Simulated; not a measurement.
A starting guess for Nb₃Sn:

```yaml
crystal:
  lattice:
    - [5.27300, 0.00000, 0.00000]
    - [0.00000, 5.27300, 0.00000]
    - [0.00000, 0.00000, 5.27300]
  atoms:
    - { symbol: Sn, position: [0.00000, 0.00000, 0.00000] }
    - { symbol: Sn, position: [0.50000, 0.50000, 0.50000] }
    - { symbol: Nb, position: [0.25000, 0.00000, 0.50000] }
    - { symbol: Nb, position: [0.50000, 0.75000, 0.00000] }
    - { symbol: Nb, position: [0.75000, 0.00000, 0.50000] }
    - { symbol: Nb, position: [0.50000, 0.25000, 0.00000] }
    - { symbol: Nb, position: [0.00000, 0.50000, 0.75000] }
    - { symbol: Nb, position: [0.00000, 0.50000, 0.25000] }
```

What pressure does r²SCAN in a plane-wave PAW code find here?

3.0 GPa.

Cell and atoms are relaxed under the start's symmetry. What changes?

The volume grows by 1.7 % and the energy changes by -3 meV/atom; space group Pm-3n. Structure at the end of this first relaxation, on a coarse k-mesh:
```yaml
crystal:
  lattice:
    - [5.30352, 0.00000, 0.00000]
    - [0.00000, 5.30352, 0.00000]
    - [0.00000, 0.00000, 5.30352]
  atoms:
    - { symbol: Sn, position: [0.00000, 0.00000, 0.00000] }
    - { symbol: Sn, position: [0.50000, 0.50000, 0.50000] }
    - { symbol: Nb, position: [0.25000, 0.00000, 0.50000] }
    - { symbol: Nb, position: [0.50000, 0.75000, 0.00000] }
    - { symbol: Nb, position: [0.75000, 0.00000, 0.50000] }
    - { symbol: Nb, position: [0.50000, 0.25000, 0.00000] }
    - { symbol: Nb, position: [0.00000, 0.50000, 0.75000] }
    - { symbol: Nb, position: [0.00000, 0.50000, 0.25000] }
```

The cell was relaxed with r²SCAN under the symmetry of its start. No spin polarisation was allowed. Scalar-relativistic: spin–orbit coupling is off unless named, which matters more the heavier the elements.

Potentials: the later of the program's two PAW sets.
